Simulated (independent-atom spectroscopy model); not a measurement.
Calculated thin-foil intensities (RBEB ionisation, xraylib yields and rates) for an ideal detector. Only a fixed set of main lines is modelled (Kα, Kβ; from Sc Lℓ, Lη, Lα, Lβ1-4,6,15, Lγ1-3; from Gd Mα and Mβ, which are rough), and Siegbahn partners within 80 eV are merged at their weighted mean. Lines under 0.5 % are left out. Conditions: 80 keV beam, spectrum up to 20 keV.

Task: Every element of the compound shows at least one peak. Which elements are present, and in what ratio?

```tsv
energy (keV)	relative intensity
0.525	17.2
0.677	19.3
1.293	1.4
1.339	0.54
1.481	33.1
1.526	14.2
1.598	1.9
2.347	100.0
2.444	51.5
9.184	2.5
10.450	4.9
10.551	43.3
11.908	17.7
12.142	0.63
12.307	2.1
12.614	16.1
12.620	9.2
12.794	2.2
13.290	2.7
14.765	3.3
15.097	0.53
15.216	0.63
```

In this model the signal per atom, relative to the largest, is 0.343 for the peak at 0.525, 0.385 for the peak at 0.677, 0.661 for the peak at 1.481, 1.00 for the peak at 2.347.

Result: Pb₂BrOF. Assignments: 0.525 O Kα1,2, 0.677 F Kα1,2, 1.293 Br Lℓ, 1.339 Br Lη, 1.481 Br Lα1,2, 1.526 Br Lβ1, 1.598 Br Lβ3,4, 2.347 Pb Mα1,2, 2.444 Pb Mβ, 9.184 Pb Lℓ, 10.450 Pb Lα2, 10.551 Pb Lα1, 11.908 Br Kα1,2, 12.142 Pb Lβ6, 12.307 Pb Lβ4, 12.614 Pb Lβ1, 12.620 Pb Lβ2,15, 12.794 Pb Lβ3, 13.290 Br Kβ1,3, 14.765 Pb Lγ1, 15.097 Pb Lγ2, 15.216 Pb Lγ3. Intensity over signal per atom gives O 17.2/0.343 ≈ 50, F 19.3/0.385 ≈ 50, Br 33.1/0.661 ≈ 50, Pb 100.0/1.00 ≈ 100, in the ratio 1 : 1 : 1 : 2.
